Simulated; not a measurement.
Computed with DFT PBE, scalar-relativistic, plane waves, PAW. All cells share a 420 eV cutoff and Γ-centred k meshes spaced at most about 0.3 Å⁻¹ (2π included). No spin polarisation.

Formation energies are uncorrected and refer to the elements' standard structures at the same level.

All energies are static (0 K, no zero-point motion). Weakly bound directions are ill-defined at this level, which has no dispersion term (R-3m), and this can change margins and order among such cells. Kohn–Sham gaps at this level usually fall short of measured ones. The reference form of Se is held partly by dispersion forces, which this level lacks.

The competitors are the elements and 2 reference phases of this chemical system (from databases or known types: Lu2Se3, LuSe), relaxed at the same level; other known phases may be missing.

**Question.** Find a crystal containing Lu and Se that lies within 0.1 eV/atom of the hull of database phases or under it, with a gap near 1.9 eV.

**Answer.** Lu2Se3, space group R-3m (No. 166), at -1.742 eV/atom against the elements, with a gap of 1.91 eV on its mesh. Lu has 3 Se at 2.71 Å and 3 Se at 2.99 Å; Se on a site of symmetry 3m is surrounded by 3 Lu at 2.71 Å; Se on a site of symmetry -3m is surrounded by 6 Lu at 2.99 Å.

```xyz
5
Lattice="2.0251 1.1692 10.9414 -2.0251 1.1692 10.9414 0.0000 -2.3383 10.9414" Properties=species:S:1:pos:R:3 pbc="T T T"
Lu    0.0000    0.0000   23.7407
Lu    0.0000    0.0000    9.0836
Se    0.0000    0.0000   14.1663
Se    0.0000    0.0000   18.6580
Se    0.0000    0.0000    0.0000
```

The lowest competing phase:

```
 phase    space group             source  share of atoms  ΔE_f (eV/atom)
Lu2Se3  Fddd (No. 70)  Materials Project          1.0000          -1.810
```

The candidate lies 68 meV/atom above it. The candidate matches no cell in the subsets of the Crystallography Open Database and the Materials Project at hand. It is metastable at best. Whether it is a true minimum wasn't tested by phonons. Other answers may fit too; this one was computed.
